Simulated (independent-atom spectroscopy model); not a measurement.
Calculated thin-foil intensities (RBEB ionisation, xraylib yields and rates) for an ideal detector. Only a fixed set of main lines is modelled (Kα, Kβ; from Sc Lℓ, Lη, Lα, Lβ1-4,6,15, Lγ1-3; from Gd Mα and Mβ, which are rough), and Siegbahn partners within 80 eV are merged at their weighted mean. Lines under 0.5 % are left out. Conditions: 100 keV beam, spectrum up to 20 keV.

Problem. Every element of the compound shows at least one peak. Which elements are present, and in what ratio?

```
energy (keV)  relative intensity
       1.037                 1.4
       1.068                0.52
       1.188                27.7
       1.219                11.7
       1.291                 1.5
       2.307               100.0
       2.464                 6.2
       3.313                26.1
       3.590                 3.0
       4.633                0.95
       5.228                23.9
       5.722                10.4
       5.723                 1.6
       5.829                 2.3
       6.090                 3.9
       6.604                 1.8
       6.894                0.92
       9.876                19.8
      10.980                 2.8
```

In this model the signal per atom, relative to the largest, is 1.00 for the peak at 1.188, 0.902 for the peak at 2.307, 0.941 for the peak at 3.313, 0.861 for the peak at 5.228.

Solution. KNdGeS₄. Assignments: 1.037 Ge Lℓ, 1.068 Ge Lη, 1.188 Ge Lα1,2, 1.219 Ge Lβ1, 1.291 Ge Lβ3,4, 2.307 S Kα1,2, 2.464 S Kβ1,3, 3.313 K Kα1,2, 3.590 K Kβ1,3, 4.633 Nd Lℓ, 5.228 Nd Lα1,2, 5.722 Nd Lβ1, 5.723 Nd Lβ4, 5.829 Nd Lβ3, 6.090 Nd Lβ2,15, 6.604 Nd Lγ1, 6.894 Nd Lγ2,3, 9.876 Ge Kα1,2, 10.980 Ge Kβ1,3. Intensity over signal per atom gives Ge 27.7/1.00 ≈ 28, S 100.0/0.902 ≈ 110, K 26.1/0.941 ≈ 28, Nd 23.9/0.861 ≈ 28, in the ratio 1 : 4 : 1 : 1.
